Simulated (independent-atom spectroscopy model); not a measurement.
X-ray reflectivity of TiN / InP

Model calculation of the specular X-ray reflectivity by Parratt recursion with Névot-Croce roughness and Henke factors; no beam divergence or background; θ is the grazing angle of incidence, not 2θ. Photon energy 17479.3 eV; layers from the top.

```
layer  density (g/cm³)  thickness (nm)  roughness of its top (nm)
  TiN             4.47            2.76                       0.17
  InP             4.81       substrate                       0.92
```

```
θ (°)  log₁₀ R
  0.1    -0.02
 0.15    -0.76
  0.2    -1.60
 0.25    -2.09
  0.3    -2.46
 0.35    -2.76
  0.4    -3.02
 0.45    -3.24
  0.5    -3.44
 0.55    -3.62
  0.6    -3.79
 0.65    -3.94
  0.7    -4.08
 0.75    -4.21
  0.8    -4.33
 0.85    -4.44
  0.9    -4.55
 0.95    -4.66
    1    -4.76
 1.05    -4.86
  1.1    -4.95
 1.15    -5.05
  1.2    -5.13
 1.25    -5.22
  1.3    -5.30
 1.35    -5.39
  1.4    -5.47
 1.45    -5.54
  1.5    -5.62
 1.55    -5.70
  1.6    -5.77
 1.65    -5.84
  1.7    -5.92
 1.75    -5.99
  1.8    -6.06
 1.85    -6.13
  1.9    -6.20
 1.95    -6.26
    2    -6.33
 2.05    -6.40
```

The reflectivity stays below one half from 0.15° on. Away from its ends the grid shows no minima deeper than 0.02 in log₁₀ R, and log₁₀ R is -6.4 at 2.05°.
